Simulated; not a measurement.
The relaxed structure here is a generated cell of TiB2: the first start was made by placing the elements on the sites of a structure type, and the end was not matched to a known phase here, so it may be hypothetical. Known forms of TiB2 include space group No. 191.

The end point of a relaxation of TiB$_{2}$. All values below come from PBE (plane waves to 420 eV, PAW, scalar-relativistic).

```xyz
9
Lattice="4.1806 0.0000 0.0000 -2.0903 3.6205 0.0000 0.0000 0.0000 6.1465" Properties=species:S:1:pos:R:3 pbc="T T T"
Ti     2.2839     0.0000     2.0488
Ti    -1.1420     1.9779     4.0977
Ti     0.9484     1.6426     0.0000
B      0.5735     1.3865     2.2782
B      0.6028     3.4239     4.3271
B     -1.1763     2.4306     0.2294
B      2.6638     2.2340     1.8195
B      0.9140     1.1899     3.8683
B      2.6931     0.1966     5.9172
```

Problem. Determine the symmetry and give the standard cell with its independent sites.

Solution. Space group P3₁21 (No. 152); a = 4.181 Å, b = 4.181 Å, c = 6.147 Å, α = 90.00°, β = 90.00°, γ = 120.00°

```csv
atom,site,symmetry,x,y,z
Ti,3a,.2.,0.4537,0.4537,0.0000
B,6c,1,0.0543,0.6713,0.0373
```

Problem. Give the shortest distances between elements (the closest pairs, up to four, under 3.6 Å).

Solution. B–B 1.64 Å; B–Ti 2.21 Å; Ti–Ti 2.95 Å.

The volume per atom is 10.34 Å³ and the band gap comes out as zero (metallic). The density of states at the Fermi level is about 0.39 states/eV/atom (0.05 eV Fermi–Dirac broadening, 13×13×8 k-mesh).

No spin polarisation in the result.

The run could not lower the symmetry of its start; a shaken copy of this end point relaxes with PBE to P6/mmm (No. 191), 1.28 eV/atom lower.
